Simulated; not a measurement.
Property card for two-dimensional BrSi

BrSi:
```yaml
crystal:
  lattice:
    - [3.92130, 0.00000, 0.00000]
    - [-1.96065, 3.39595, 0.00000]
    - [0.00000, 0.00000, 37.00000]
  atoms:
    - { symbol: Si, position: [0.33333, 0.66667, 0.49033] }
    - { symbol: Si, position: [0.66667, 0.33333, 0.50967] }
    - { symbol: Br, position: [0.33333, 0.66667, 0.43005] }
    - { symbol: Br, position: [0.66667, 0.33333, 0.56995] }
```
The layer is periodic in x and y and isolated along z.

Method: DFT-r²SCAN+D4 with PAW potentials. Lattice and atoms are relaxed at this level; other levels are named.

Structure:

| Item | Result |
|---|---|
| In-plane lattice | a = 3.921 Å |
| Distance between the outermost nuclei | 5.18 Å |

Electronic structure:

| Item | Result |
|---|---|
| Band gap | 1.50 eV (direct) |
| Valence-band maximum | at Γ |
| Conduction-band minimum | at Γ |
| Ionisation potential (Kohn–Sham) | 5.61 eV |
| Electron affinity (Kohn–Sham) | 4.11 eV |
| Electron effective mass, in the valley at Γ | 0.21 mₑ |
| Hole effective mass, in the valley at Γ | band 1: 0.89 mₑ; band 2: 0.16 mₑ |
| Electron effective mass with spin–orbit coupling, in the valley at Γ | 0.21 mₑ |
| Hole effective mass with spin–orbit coupling, in the valley at Γ | 0.28 mₑ |
| Gap with spin–orbit coupling | 1.42 eV |
| HSE06 gap on the r²SCAN+D4 cell | 2.04 eV |
| HSE06 ionisation potential | 5.96 eV |

Charges:

| Quantity | Value |
|---|---|
| Bader charges | Si +0.67, Br -0.67 e |

Space group P-3m1 (capped honeycomb (chair)-type). The layer was typed in or built on a layer type; whether it exists free-standing was not checked. The r²SCAN+D4 relaxation kept the symmetry of its start; whether a distortion lowers the energy is not shown. Spin–orbit coupling is left out wherever it is not named.

Potentials: the later of the program's two PAW sets.
